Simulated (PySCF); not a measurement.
A molecule has these computed properties:

| Property | Result |
|---|---|
| orbital gap (HF/def2-TZVPD, PySCF; gas phase, geometry PBE-D3(BJ)/def2-TZVP) | 9.33 eV |
| dipole moment (HF/def2-TZVPD, PySCF; gas phase, geometry PBE-D3(BJ)/def2-TZVP) | 0.00 D |
| mean static polarisability (CAM-B3LYP/def2-TZVPD, PySCF; gas phase, geometry B3LYP-D3(BJ)/def2-TZVP) | 60.7 bohr³ |
| orbital gap (ωB97X/def2-TZVPD, PySCF; gas phase, geometry PBE-D3(BJ)/def2-TZVP) | 8.63 eV |
| orbital gap (CAM-B3LYP/def2-TZVPD, PySCF; gas phase, geometry B3LYP-D3(BJ)/def2-TZVP) | 6.84 eV |
| mean static polarisability (HF/def2-TZVPD, PySCF; gas phase, geometry PBE-D3(BJ)/def2-TZVP) | 62.9 bohr³ |
| mean static polarisability (PBE/def2-TZVPD, PySCF; gas phase, geometry PBE-D3(BJ)/def2-TZVP) | 61.9 bohr³ |
| dipole moment (HF/def2-TZVPD, PySCF; gas phase, geometry B3LYP-D3(BJ)/def2-TZVP) | 0.00 D |
| highest occupied level (HF/def2-TZVPD, PySCF; gas phase, geometry PBE-D3(BJ)/def2-TZVP) | -9.20 eV |

Task: To which candidate do these values belong?
A. H3As (SMILES [AsH3])
B. H3As⁺ (arsine cation, SMILES given without charge as [AsH3], charge +1, multiplicity 2)
C. As2 (SMILES [As]#[As])
D. AsF2 (SMILES F[As]F, multiplicity 2)

Result: C, As2 (SMILES [As]#[As]). The others differ: H3As (SMILES [AsH3]) has mean static polarisability 34.6 bohr³ (HF/def2-TZVPD, PySCF; gas phase, geometry B3LYP-D3(BJ)/def2-TZVPD) and mean static polarisability 35.7 bohr³ (CAM-B3LYP/def2-TZVPD, PySCF; gas phase, geometry PBE-D3(BJ)/def2-TZVPD); H3As⁺ (arsine cation, charge +1, multiplicity 2) has mean static polarisability 23.9 bohr³ (PBE/def2-TZVPD, PySCF; gas phase, geometry r2SCAN-D4/def2-TZVPD) and mean static polarisability 23.6 bohr³ (CAM-B3LYP/def2-TZVPD, PySCF; gas phase, geometry r2SCAN-D4/def2-TZVPD); AsF2 (SMILES F[As]F, multiplicity 2) has mean static polarisability 29.9 bohr³ (CAM-B3LYP/def2-TZVPD, PySCF) and mean static polarisability 31.8 bohr³ (PBE/def2-TZVPD, PySCF; gas phase, geometry B3LYP-D3(BJ)/def2-TZVP).
